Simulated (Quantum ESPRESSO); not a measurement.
# Computed records: SiPO$_{3}$F$_{3}$ (made-up cell, one site empty), AlSi$_{2}$O$_{5}$F (made-up cell)

Calculation on a made-up crystal cell, not a measurement, run twice, once with a planted mistake found by running each candidate: periodic Kohn-Sham density functional theory in plane waves with PseudoDojo standard norm-conserving scalar-relativistic pseudopotentials, each functional with its own files (v0.5 for PBE, v0.4.1 for LDA and PBEsol), no spin polarisation, no spin-orbit coupling, atoms not relaxed, stress positive in tension, energies less a fixed whole-eV offset for each atom's element; levels are Kohn-Sham levels at fractions of this cell's reciprocal vectors, counted from the reference band (half the neutral cell's valence electrons, rounded up) at Gamma; error bars cover cutoff and k-mesh only, not smearing or the files; each bar is the largest change over components, and at least 0.002 eV, 0.002 eV per angstrom or 0.02 GPa; a charged cell sits in a uniform background, with energy and stress on this program's zero of potential; no dispersion term; energies are for the whole cell, and the offsets were chosen from early runs and are not element reference energies; a distance is the largest change of any value in units of its error bar (the energy's for the smearing term), a scale change is of lengths, and a coarse mesh keeps the half-step shift. Program: Quantum ESPRESSO 7.5.

Common to all runs: lattice type quartz; intended functional pbe; intended cutoff 1143 eV; intended fermi dirac smearing 0.025 eV; intended scf tolerance 1e-07 eV; intended electrons removed 0; healthy smearing term minus ts 0 eV; healthy reference band 24; faulty reference band 24; candidate k points along each vector 2; candidate electrons removed 1; candidate second exchanged site 3; intended k mesh 5 x 5 x 4, shifted by half a step; structure shown as intended, without the mistake.

```yaml
- entry: 1
  formula: SiPO3F3
  kind: "made-up cell, one site empty"
  intended_structure:
    cell_angstrom:
      - [5.0185, 0.0008, -0.0255]
      - [-2.5085, 4.315, 0.0218]
      - [-0.0283, 0.0116, 5.6464]
    atoms_fractional:
      - [P, -0.01495, 0.45181, 0.33228]
      - [Si, 0.53368, 0.54709, 0.00804]
      - [F, 0.41326, 0.27184, 0.78177]
      - [O, 0.74034, 0.14042, 0.45766]
      - [O, 0.86047, 0.58822, 0.11693]
      - [F, 0.26186, 0.41425, 0.21634]
      - [O, 0.14827, 0.72146, 0.54163]
      - [F, 0.58171, 0.84727, 0.87733]
  given:
    empty_site: 1
    "healthy_free_energy_less_offsets [eV]": 23.244
    healthy_scf_iterations: 13
    "healthy_pressure [GPa]": -8.14
    "healthy_stress_xx [GPa]": -4.22
    "healthy_stress_yy [GPa]": 12.81
    "healthy_stress_zz [GPa]": 15.82
    "healthy_stress_yz [GPa]": 5.68
    "healthy_stress_xz [GPa]": 5.28
    "healthy_stress_xy [GPa]": 0.21
    "faulty_free_energy_less_offsets [eV]": 23.616
    faulty_scf_iterations: 14
    "faulty_smearing_term_minus_ts [eV]": 0.0
    "faulty_pressure [GPa]": -11.35
    "faulty_stress_xx [GPa]": -0.33
    "faulty_stress_yy [GPa]": 16.04
    "faulty_stress_zz [GPa]": 18.33
    "faulty_stress_yz [GPa]": 4.65
    "faulty_stress_xz [GPa]": 5.23
    "faulty_stress_xy [GPa]": 0.33
    "candidate_cutoff [eV]": 620
    "candidate_smearing [eV]": 0.58
    candidate_functional: pbesol
    "candidate_scf_tolerance [eV]": 0.1
    "candidate_scale_change [percent]": 1.63
    candidate_first_exchanged_site: 2
    atom_site: [2, 3, 4, 5, 6, 7, 8, 9]
    "atom_energy_offset [eV]": [-189, -115, -677, -452, -452, -677, -452, -677]
    healthy_force_site: [2, 3, 4, 5, 6, 7, 8, 9]
    "healthy_force_x [eV/angstrom]": [-6.722, 3.395, -0.783, 1.796, -0.449, 2.794, -0.113, 0.083]
    "healthy_force_y [eV/angstrom]": [1.699, -1.599, 2.636, 2.742, -0.615, -0.646, -3.718, -0.498]
    "healthy_force_z [eV/angstrom]": [11.564, -5.23, 3.71, -4.232, -0.214, -1.68, -5.31, 1.392]
    healthy_level_k_point: [Gamma, "(1/2,1/2,1/2)", "(0.15,0,0)", "(0,0.15,0)", "(0,0,0.15)"]
    "healthy_next_band_up [eV]": [0.984, 2.694, 1.248, 1.153, 1.126]
    faulty_force_site: [2, 3, 4, 5, 6, 7, 8, 9]
    "faulty_force_x [eV/angstrom]": [-6.589, 3.302, -0.748, 1.911, -0.76, 2.653, -0.12, 0.35]
    "faulty_force_y [eV/angstrom]": [1.421, -1.308, 2.837, 3.334, -0.764, -0.395, -3.927, -1.198]
    "faulty_force_z [eV/angstrom]": [11.2, -5.001, 3.854, -4.348, -0.1, -1.815, -5.48, 1.689]
    faulty_level_k_point: [Gamma, "(1/2,1/2,1/2)", "(0.15,0,0)", "(0,0.15,0)", "(0,0,0.15)"]
    "faulty_next_band_up [eV]": [0.741, 2.353, 0.985, 0.892, 0.874]
    candidate_mistake: ["coarse kmesh", "low cutoff", "wide smearing", "wrong functional", "loose scf", "wrong charge", "cell scaled", "atoms exchanged"]
  results:
    fault_kind: "cell scaled"
    other_mistakes_compared: 7
    "distance_from_healthy [error bars]": 349.8
    "distance_from_nearest_other_mistake [error bars]": 348.4
    "healthy_error_bar_energy [eV]": 0.002459
    "healthy_error_bar_stress [GPa]": 0.02001
    "healthy_error_bar_force [eV/angstrom]": 0.002
    "healthy_error_bar_next_band_up [eV]": 0.002
- entry: 2
  formula: AlSi2O5F
  kind: "made-up cell"
  intended_structure:
    cell_angstrom:
      - [5.0134, -0.0304, 0.0251]
      - [-2.533, 4.4627, -0.0164]
      - [0.0275, -0.0048, 5.5972]
    atoms_fractional:
      - [Si, 0.46602, -0.00413, 0.6688]
      - [Si, -0.01264, 0.47084, 0.35747]
      - [Al, 0.52972, 0.53103, 0.02639]
      - [F, 0.41238, 0.23715, 0.79133]
      - [O, 0.71027, 0.12971, 0.44972]
      - [O, 0.85417, 0.59398, 0.12562]
      - [O, 0.26812, 0.412, 0.20027]
      - [O, 0.13891, 0.72596, 0.56913]
      - [O, 0.59464, 0.87236, 0.85944]
  given:
    "healthy_free_energy_less_offsets [eV]": 7.072
    healthy_scf_iterations: 12
    "healthy_pressure [GPa]": 6.25
    "healthy_stress_xx [GPa]": -13.43
    "healthy_stress_yy [GPa]": 0.7
    "healthy_stress_zz [GPa]": -6.03
    "healthy_stress_yz [GPa]": 1.1
    "healthy_stress_xz [GPa]": 4.96
    "healthy_stress_xy [GPa]": -4.29
    "faulty_free_energy_less_offsets [eV]": 11.226
    faulty_scf_iterations: 12
    "faulty_smearing_term_minus_ts [eV]": 0.0
    "faulty_pressure [GPa]": -20.12
    "faulty_stress_xx [GPa]": 13.07
    "faulty_stress_yy [GPa]": 26.96
    "faulty_stress_zz [GPa]": 20.32
    "faulty_stress_yz [GPa]": 0.81
    "faulty_stress_xz [GPa]": 5.16
    "faulty_stress_xy [GPa]": -4.2
    "candidate_cutoff [eV]": 680
    "candidate_smearing [eV]": 0.55
    candidate_functional: lda
    "candidate_scf_tolerance [eV]": 0.07
    "candidate_scale_change [percent]": -1.04
    candidate_first_exchanged_site: 1
    atom_site: [1, 2, 3, 4, 5, 6, 7, 8, 9]
    "atom_energy_offset [eV]": [-115, -115, -64, -677, -452, -452, -452, -452, -452]
    healthy_force_site: [1, 2, 3, 4, 5, 6, 7, 8, 9]
    "healthy_force_x [eV/angstrom]": [2.344, 1.188, 2.226, -2.275, 0.13, 5.281, -9.734, -0.56, 1.402]
    "healthy_force_y [eV/angstrom]": [-3.596, -0.25, 5.204, 2.365, 2.33, -0.387, -3.069, -0.601, -1.997]
    "healthy_force_z [eV/angstrom]": [-1.989, -4.638, -6.993, 0.68, -0.435, 3.59, 8.564, -0.692, 1.913]
    healthy_level_k_point: [Gamma, "(1/2,1/2,1/2)", "(0.15,0,0)", "(0,0.15,0)", "(0,0,0.15)"]
    "healthy_next_band_up [eV]": [4.478, 6.594, 4.787, 4.804, 4.672]
    faulty_force_site: [1, 2, 3, 4, 5, 6, 7, 8, 9]
    "faulty_force_x [eV/angstrom]": [2.332, 1.188, 2.212, -2.329, 0.146, 5.339, -9.806, -0.579, 1.496]
    "faulty_force_y [eV/angstrom]": [-3.576, -0.245, 5.201, 2.407, 2.345, -0.379, -3.108, -0.615, -2.031]
    "faulty_force_z [eV/angstrom]": [-1.994, -4.639, -7.036, 0.704, -0.514, 3.599, 8.533, -0.663, 2.011]
    faulty_level_k_point: [Gamma, "(1/2,1/2,1/2)", "(0.15,0,0)", "(0,0.15,0)", "(0,0,0.15)"]
    "faulty_next_band_up [eV]": [4.386, 6.575, 4.701, 4.719, 4.584]
    candidate_mistake: ["coarse kmesh", "low cutoff", "wide smearing", "wrong functional", "loose scf", "wrong charge", "cell scaled", "atoms exchanged"]
  results:
    fault_kind: "low cutoff"
    other_mistakes_compared: 7
    "distance_from_healthy [error bars]": 1832.0
    "distance_from_nearest_other_mistake [error bars]": 959.1
    "healthy_error_bar_energy [eV]": 0.002268
    "healthy_error_bar_stress [GPa]": 0.02
    "healthy_error_bar_force [eV/angstrom]": 0.002
    "healthy_error_bar_next_band_up [eV]": 0.002
- entry: 3
  formula: AlSi2O5F
  kind: "made-up cell"
  intended_structure:
    cell_angstrom:
      - [5.0134, -0.0304, 0.0251]
      - [-2.533, 4.4627, -0.0164]
      - [0.0275, -0.0048, 5.5972]
    atoms_fractional:
      - [Si, 0.46602, -0.00413, 0.6688]
      - [Si, -0.01264, 0.47084, 0.35747]
      - [Al, 0.52972, 0.53103, 0.02639]
      - [F, 0.41238, 0.23715, 0.79133]
      - [O, 0.71027, 0.12971, 0.44972]
      - [O, 0.85417, 0.59398, 0.12562]
      - [O, 0.26812, 0.412, 0.20027]
      - [O, 0.13891, 0.72596, 0.56913]
      - [O, 0.59464, 0.87236, 0.85944]
  given:
    "healthy_free_energy_less_offsets [eV]": 7.072
    healthy_scf_iterations: 12
    "healthy_pressure [GPa]": 6.25
    "healthy_stress_xx [GPa]": -13.43
    "healthy_stress_yy [GPa]": 0.7
    "healthy_stress_zz [GPa]": -6.03
    "healthy_stress_yz [GPa]": 1.1
    "healthy_stress_xz [GPa]": 4.96
    "healthy_stress_xy [GPa]": -4.29
    "faulty_free_energy_less_offsets [eV]": 7.056
    faulty_scf_iterations: 11
    "faulty_smearing_term_minus_ts [eV]": -0.105
    "faulty_pressure [GPa]": 6.4
    "faulty_stress_xx [GPa]": -13.55
    "faulty_stress_yy [GPa]": 0.54
    "faulty_stress_zz [GPa]": -6.18
    "faulty_stress_yz [GPa]": 1.08
    "faulty_stress_xz [GPa]": 4.97
    "faulty_stress_xy [GPa]": -4.29
    "candidate_cutoff [eV]": 680
    "candidate_smearing [eV]": 0.55
    candidate_functional: lda
    "candidate_scf_tolerance [eV]": 0.07
    "candidate_scale_change [percent]": -1.04
    candidate_first_exchanged_site: 1
    atom_site: [1, 2, 3, 4, 5, 6, 7, 8, 9]
    "atom_energy_offset [eV]": [-115, -115, -64, -677, -452, -452, -452, -452, -452]
    healthy_force_site: [1, 2, 3, 4, 5, 6, 7, 8, 9]
    "healthy_force_x [eV/angstrom]": [2.344, 1.188, 2.226, -2.275, 0.13, 5.281, -9.734, -0.56, 1.402]
    "healthy_force_y [eV/angstrom]": [-3.596, -0.25, 5.204, 2.365, 2.33, -0.387, -3.069, -0.601, -1.997]
    "healthy_force_z [eV/angstrom]": [-1.989, -4.638, -6.993, 0.68, -0.435, 3.59, 8.564, -0.692, 1.913]
    healthy_level_k_point: [Gamma, "(1/2,1/2,1/2)", "(0.15,0,0)", "(0,0.15,0)", "(0,0,0.15)"]
    "healthy_next_band_up [eV]": [4.478, 6.594, 4.787, 4.804, 4.672]
    faulty_force_site: [1, 2, 3, 4, 5, 6, 7, 8, 9]
    "faulty_force_x [eV/angstrom]": [2.321, 1.186, 2.228, -2.278, 0.137, 5.281, -9.726, -0.56, 1.412]
    "faulty_force_y [eV/angstrom]": [-3.574, -0.256, 5.194, 2.369, 2.308, -0.379, -3.07, -0.593, -1.998]
    "faulty_force_z [eV/angstrom]": [-2.015, -4.585, -7.018, 0.693, -0.446, 3.578, 8.546, -0.684, 1.929]
    faulty_level_k_point: [Gamma, "(1/2,1/2,1/2)", "(0.15,0,0)", "(0,0.15,0)", "(0,0,0.15)"]
    "faulty_next_band_up [eV]": [4.493, 6.613, 4.802, 4.819, 4.687]
    candidate_mistake: ["coarse kmesh", "low cutoff", "wide smearing", "wrong functional", "loose scf", "wrong charge", "cell scaled", "atoms exchanged"]
  results:
    fault_kind: "wide smearing"
    other_mistakes_compared: 7
    "distance_from_healthy [error bars]": 46.27
    "distance_from_nearest_other_mistake [error bars]": 46.27
    "healthy_error_bar_energy [eV]": 0.002268
    "healthy_error_bar_stress [GPa]": 0.02
    "healthy_error_bar_force [eV/angstrom]": 0.002
    "healthy_error_bar_next_band_up [eV]": 0.002
- entry: 4
  formula: AlSi2O5F
  kind: "made-up cell"
  intended_structure:
    cell_angstrom:
      - [5.0134, -0.0304, 0.0251]
      - [-2.533, 4.4627, -0.0164]
      - [0.0275, -0.0048, 5.5972]
    atoms_fractional:
      - [Si, 0.46602, -0.00413, 0.6688]
      - [Si, -0.01264, 0.47084, 0.35747]
      - [Al, 0.52972, 0.53103, 0.02639]
      - [F, 0.41238, 0.23715, 0.79133]
      - [O, 0.71027, 0.12971, 0.44972]
      - [O, 0.85417, 0.59398, 0.12562]
      - [O, 0.26812, 0.412, 0.20027]
      - [O, 0.13891, 0.72596, 0.56913]
      - [O, 0.59464, 0.87236, 0.85944]
  given:
    "healthy_free_energy_less_offsets [eV]": 7.072
    healthy_scf_iterations: 12
    "healthy_pressure [GPa]": 6.25
    "healthy_stress_xx [GPa]": -13.43
    "healthy_stress_yy [GPa]": 0.7
    "healthy_stress_zz [GPa]": -6.03
    "healthy_stress_yz [GPa]": 1.1
    "healthy_stress_xz [GPa]": 4.96
    "healthy_stress_xy [GPa]": -4.29
    "faulty_free_energy_less_offsets [eV]": 9.559
    faulty_scf_iterations: 12
    "faulty_smearing_term_minus_ts [eV]": 0.0
    "faulty_pressure [GPa]": -1.45
    "faulty_stress_xx [GPa]": -5.23
    "faulty_stress_yy [GPa]": 7.77
    "faulty_stress_zz [GPa]": 1.8
    "faulty_stress_yz [GPa]": 0.85
    "faulty_stress_xz [GPa]": 4.45
    "faulty_stress_xy [GPa]": -3.75
    "candidate_cutoff [eV]": 680
    "candidate_smearing [eV]": 0.55
    candidate_functional: lda
    "candidate_scf_tolerance [eV]": 0.07
    "candidate_scale_change [percent]": -1.04
    candidate_first_exchanged_site: 1
    atom_site: [1, 2, 3, 4, 5, 6, 7, 8, 9]
    "atom_energy_offset [eV]": [-115, -115, -64, -677, -452, -452, -452, -452, -452]
    healthy_force_site: [1, 2, 3, 4, 5, 6, 7, 8, 9]
    "healthy_force_x [eV/angstrom]": [2.344, 1.188, 2.226, -2.275, 0.13, 5.281, -9.734, -0.56, 1.402]
    "healthy_force_y [eV/angstrom]": [-3.596, -0.25, 5.204, 2.365, 2.33, -0.387, -3.069, -0.601, -1.997]
    "healthy_force_z [eV/angstrom]": [-1.989, -4.638, -6.993, 0.68, -0.435, 3.59, 8.564, -0.692, 1.913]
    healthy_level_k_point: [Gamma, "(1/2,1/2,1/2)", "(0.15,0,0)", "(0,0.15,0)", "(0,0,0.15)"]
    "healthy_next_band_up [eV]": [4.478, 6.594, 4.787, 4.804, 4.672]
    faulty_force_site: [1, 2, 3, 4, 5, 6, 7, 8, 9]
    "faulty_force_x [eV/angstrom]": [2.339, 1.11, 2.022, -1.818, -0.064, 4.793, -9.149, -0.214, 0.98]
    "faulty_force_y [eV/angstrom]": [-3.499, -0.231, 4.906, 2.035, 2.554, -0.701, -2.531, -0.552, -1.981]
    "faulty_force_z [eV/angstrom]": [-1.786, -4.543, -6.262, 0.595, -0.117, 3.627, 7.851, -0.89, 1.524]
    faulty_level_k_point: [Gamma, "(1/2,1/2,1/2)", "(0.15,0,0)", "(0,0.15,0)", "(0,0,0.15)"]
    "faulty_next_band_up [eV]": [4.276, 6.465, 4.586, 4.606, 4.472]
    candidate_mistake: ["coarse kmesh", "low cutoff", "wide smearing", "wrong functional", "loose scf", "wrong charge", "cell scaled", "atoms exchanged"]
  results:
    fault_kind: "wrong functional"
    other_mistakes_compared: 7
    "distance_from_healthy [error bars]": 1097.0
    "distance_from_nearest_other_mistake [error bars]": 959.1
    "healthy_error_bar_energy [eV]": 0.002268
    "healthy_error_bar_stress [GPa]": 0.02
    "healthy_error_bar_force [eV/angstrom]": 0.002
    "healthy_error_bar_next_band_up [eV]": 0.002
- entry: 5
  formula: AlSi2O5F
  kind: "made-up cell"
  intended_structure:
    cell_angstrom:
      - [5.0134, -0.0304, 0.0251]
      - [-2.533, 4.4627, -0.0164]
      - [0.0275, -0.0048, 5.5972]
    atoms_fractional:
      - [Si, 0.46602, -0.00413, 0.6688]
      - [Si, -0.01264, 0.47084, 0.35747]
      - [Al, 0.52972, 0.53103, 0.02639]
      - [F, 0.41238, 0.23715, 0.79133]
      - [O, 0.71027, 0.12971, 0.44972]
      - [O, 0.85417, 0.59398, 0.12562]
      - [O, 0.26812, 0.412, 0.20027]
      - [O, 0.13891, 0.72596, 0.56913]
      - [O, 0.59464, 0.87236, 0.85944]
  given:
    "healthy_free_energy_less_offsets [eV]": 7.072
    healthy_scf_iterations: 12
    "healthy_pressure [GPa]": 6.25
    "healthy_stress_xx [GPa]": -13.43
    "healthy_stress_yy [GPa]": 0.7
    "healthy_stress_zz [GPa]": -6.03
    "healthy_stress_yz [GPa]": 1.1
    "healthy_stress_xz [GPa]": 4.96
    "healthy_stress_xy [GPa]": -4.29
    "faulty_free_energy_less_offsets [eV]": 7.082
    faulty_scf_iterations: 5
    "faulty_smearing_term_minus_ts [eV]": 0.0
    "faulty_pressure [GPa]": 9.62
    "faulty_stress_xx [GPa]": -16.72
    "faulty_stress_yy [GPa]": -2.73
    "faulty_stress_zz [GPa]": -9.4
    "faulty_stress_yz [GPa]": 1.15
    "faulty_stress_xz [GPa]": 4.87
    "faulty_stress_xy [GPa]": -4.46
    "candidate_cutoff [eV]": 680
    "candidate_smearing [eV]": 0.55
    candidate_functional: lda
    "candidate_scf_tolerance [eV]": 0.07
    "candidate_scale_change [percent]": -1.04
    candidate_first_exchanged_site: 1
    atom_site: [1, 2, 3, 4, 5, 6, 7, 8, 9]
    "atom_energy_offset [eV]": [-115, -115, -64, -677, -452, -452, -452, -452, -452]
    healthy_force_site: [1, 2, 3, 4, 5, 6, 7, 8, 9]
    "healthy_force_x [eV/angstrom]": [2.344, 1.188, 2.226, -2.275, 0.13, 5.281, -9.734, -0.56, 1.402]
    "healthy_force_y [eV/angstrom]": [-3.596, -0.25, 5.204, 2.365, 2.33, -0.387, -3.069, -0.601, -1.997]
    "healthy_force_z [eV/angstrom]": [-1.989, -4.638, -6.993, 0.68, -0.435, 3.59, 8.564, -0.692, 1.913]
    healthy_level_k_point: [Gamma, "(1/2,1/2,1/2)", "(0.15,0,0)", "(0,0.15,0)", "(0,0,0.15)"]
    "healthy_next_band_up [eV]": [4.478, 6.594, 4.787, 4.804, 4.672]
    faulty_force_site: [1, 2, 3, 4, 5, 6, 7, 8, 9]
    "faulty_force_x [eV/angstrom]": [2.391, 1.186, 2.214, -2.263, 0.183, 5.311, -9.777, -0.639, 1.396]
    "faulty_force_y [eV/angstrom]": [-3.619, -0.228, 5.228, 2.346, 2.395, -0.422, -3.038, -0.674, -1.986]
    "faulty_force_z [eV/angstrom]": [-1.983, -4.647, -6.926, 0.661, -0.484, 3.653, 8.6, -0.744, 1.87]
    faulty_level_k_point: [Gamma, "(1/2,1/2,1/2)", "(0.15,0,0)", "(0,0.15,0)", "(0,0,0.15)"]
    "faulty_next_band_up [eV]": [4.376, 6.495, 4.687, 4.705, 4.572]
    candidate_mistake: ["coarse kmesh", "low cutoff", "wide smearing", "wrong functional", "loose scf", "wrong charge", "cell scaled", "atoms exchanged"]
  results:
    fault_kind: "loose scf"
    other_mistakes_compared: 7
    "distance_from_healthy [error bars]": 171.4
    "distance_from_nearest_other_mistake [error bars]": 163.6
    "healthy_error_bar_energy [eV]": 0.002268
    "healthy_error_bar_stress [GPa]": 0.02
    "healthy_error_bar_force [eV/angstrom]": 0.002
    "healthy_error_bar_next_band_up [eV]": 0.002
- entry: 6
  formula: AlSi2O5F
  kind: "made-up cell"
  intended_structure:
    cell_angstrom:
      - [5.0134, -0.0304, 0.0251]
      - [-2.533, 4.4627, -0.0164]
      - [0.0275, -0.0048, 5.5972]
    atoms_fractional:
      - [Si, 0.46602, -0.00413, 0.6688]
      - [Si, -0.01264, 0.47084, 0.35747]
      - [Al, 0.52972, 0.53103, 0.02639]
      - [F, 0.41238, 0.23715, 0.79133]
      - [O, 0.71027, 0.12971, 0.44972]
      - [O, 0.85417, 0.59398, 0.12562]
      - [O, 0.26812, 0.412, 0.20027]
      - [O, 0.13891, 0.72596, 0.56913]
      - [O, 0.59464, 0.87236, 0.85944]
  given:
    "healthy_free_energy_less_offsets [eV]": 7.072
    healthy_scf_iterations: 12
    "healthy_pressure [GPa]": 6.25
    "healthy_stress_xx [GPa]": -13.43
    "healthy_stress_yy [GPa]": 0.7
    "healthy_stress_zz [GPa]": -6.03
    "healthy_stress_yz [GPa]": 1.1
    "healthy_stress_xz [GPa]": 4.96
    "healthy_stress_xy [GPa]": -4.29
    "faulty_free_energy_less_offsets [eV]": 5.471
    faulty_scf_iterations: 15
    "faulty_smearing_term_minus_ts [eV]": -0.022
    "faulty_pressure [GPa]": -3.84
    "faulty_stress_xx [GPa]": -4.14
    "faulty_stress_yy [GPa]": 11.98
    "faulty_stress_zz [GPa]": 3.68
    "faulty_stress_yz [GPa]": 1.75
    "faulty_stress_xz [GPa]": 4.51
    "faulty_stress_xy [GPa]": -4.0
    "candidate_cutoff [eV]": 680
    "candidate_smearing [eV]": 0.55
    candidate_functional: lda
    "candidate_scf_tolerance [eV]": 0.07
    "candidate_scale_change [percent]": -1.04
    candidate_first_exchanged_site: 1
    atom_site: [1, 2, 3, 4, 5, 6, 7, 8, 9]
    "atom_energy_offset [eV]": [-115, -115, -64, -677, -452, -452, -452, -452, -452]
    healthy_force_site: [1, 2, 3, 4, 5, 6, 7, 8, 9]
    "healthy_force_x [eV/angstrom]": [2.344, 1.188, 2.226, -2.275, 0.13, 5.281, -9.734, -0.56, 1.402]
    "healthy_force_y [eV/angstrom]": [-3.596, -0.25, 5.204, 2.365, 2.33, -0.387, -3.069, -0.601, -1.997]
    "healthy_force_z [eV/angstrom]": [-1.989, -4.638, -6.993, 0.68, -0.435, 3.59, 8.564, -0.692, 1.913]
    healthy_level_k_point: [Gamma, "(1/2,1/2,1/2)", "(0.15,0,0)", "(0,0.15,0)", "(0,0,0.15)"]
    "healthy_next_band_up [eV]": [4.478, 6.594, 4.787, 4.804, 4.672]
    faulty_force_site: [1, 2, 3, 4, 5, 6, 7, 8, 9]
    "faulty_force_x [eV/angstrom]": [1.113, 1.259, 2.362, -2.105, 0.388, 5.587, -9.921, -0.482, 1.8]
    "faulty_force_y [eV/angstrom]": [-2.628, -0.391, 4.699, 2.321, 2.132, -0.344, -2.913, -0.636, -2.241]
    "faulty_force_z [eV/angstrom]": [-2.681, -3.197, -8.344, 0.851, -0.545, 3.764, 8.395, -0.647, 2.404]
    faulty_level_k_point: [Gamma, "(1/2,1/2,1/2)", "(0.15,0,0)", "(0,0.15,0)", "(0,0,0.15)"]
    "faulty_next_band_up [eV]": [5.427, 7.445, 5.722, 5.734, 5.612]
    candidate_mistake: ["coarse kmesh", "low cutoff", "wide smearing", "wrong functional", "loose scf", "wrong charge", "cell scaled", "atoms exchanged"]
  results:
    fault_kind: "wrong charge"
    other_mistakes_compared: 7
    "distance_from_healthy [error bars]": 720.7
    "distance_from_nearest_other_mistake [error bars]": 698.6
    "healthy_error_bar_energy [eV]": 0.002268
    "healthy_error_bar_stress [GPa]": 0.02
    "healthy_error_bar_force [eV/angstrom]": 0.002
    "healthy_error_bar_next_band_up [eV]": 0.002
```
